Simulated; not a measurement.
# GdCo3B2

Level of theory: DFT, PBE, scalar-relativistic, collinear spin; plane waves to 420 eV with PAW datasets, 6×6×10 k-mesh, Gaussian smearing of 0.05 eV; PAW files: the program's generated set soft_2.

```cif
data_structure
_symmetry_space_group_name_H-M 'P 1'
_symmetry_Int_Tables_number 1
_cell_length_a 5.0286
_cell_length_b 5.0286
_cell_length_c 3.0078
_cell_angle_alpha 90.000
_cell_angle_beta 90.000
_cell_angle_gamma 120.000
_cell_volume 65.87
loop_
_atom_site_label
_atom_site_type_symbol
_atom_site_fract_x
_atom_site_fract_y
_atom_site_fract_z
_atom_site_occupancy
Gd1 Gd 0.00000 0.00000 0.00000 1
Co1 Co 0.50000 0.00000 0.50000 1
Co2 Co 0.50000 0.50000 0.50000 1
Co3 Co 0.00000 0.50000 0.50000 1
B1 B 0.33333 0.66667 0.00000 1
B2 B 0.66667 0.33333 0.00000 1
```

The chain of runs began from a cell as deposited in COD, expanded in volume.

The geometry is fixed. Moments are started on Gd, Co in several ways. Signs follow the order of those atoms.

The starts:
- ferromagnetic
- no spin polarisation
- ferrimagnetic in the cell, signs +---
- ferrimagnetic in the cell, signs ++--
- ferrimagnetic in the cell, signs +++-

Problem. Which start ends lowest?

Solution. None is resolved: all magnetic starts end within 0.1 meV/atom of each other.

| start | largest typed moment (μB) | ΔE (meV/atom) | gap on the mesh (eV) | P (GPa) | final spin moments (μB) |
| --- | --- | --- | --- | --- | --- |
| ferromagnetic | 7.00 | 0.0 | metal | 0.0 | Gd 6.93 |
| no spin polarisation | 0.00 | 1255.9 | metal | -4.1 | none |
| ferrimagnetic in the cell, signs +--- | 7.00 | 0.0 | metal | 0.0 | Gd 6.93 |
| ferrimagnetic in the cell, signs ++-- | 7.00 | 0.0 | metal | 0.0 | Gd 6.93 |
| ferrimagnetic in the cell, signs +++- | 7.00 | 0.0 | metal | 0.0 | Gd 6.93 |

These starts didn't keep their signs, so their names tell the start and not the end: ferromagnetic; ferrimagnetic in the cell, signs +---; ferrimagnetic in the cell, signs ++--; ferrimagnetic in the cell, signs +++-.

The row without spin polarisation prices the pairing of the open shell's electrons, not a magnetic ordering energy.

Only orders that fit these small cells were tried, so the real crystal's order may be another.

Without a U the 4f levels of Gd lie too near the Fermi level, so their share of the states there, and what hangs on it, is overstated. Spin–orbit coupling, which matters for such heavy elements, is left out. Site moments are of spin, integrated over atomic spheres.

Cost: 7 of the runs behind this (inputs of 6 atoms) took 2.6 to 25 s of wall time each (median 13 s), on 4 threads of Intel Xeon Gold 6455B (Sapphire Rapids). For example: PBE single point (5 runs), 2.6 to 14 s each; PBE cell relaxation, 25 s. Launch command: `dft run input.yaml --threads 4 --pin off --max-ram 8192MiB --backend cpu --events-out ev --progress --plain --runs-dir out`. Each time covers all that its run computed. The hosts were shared, and the program was a development build.
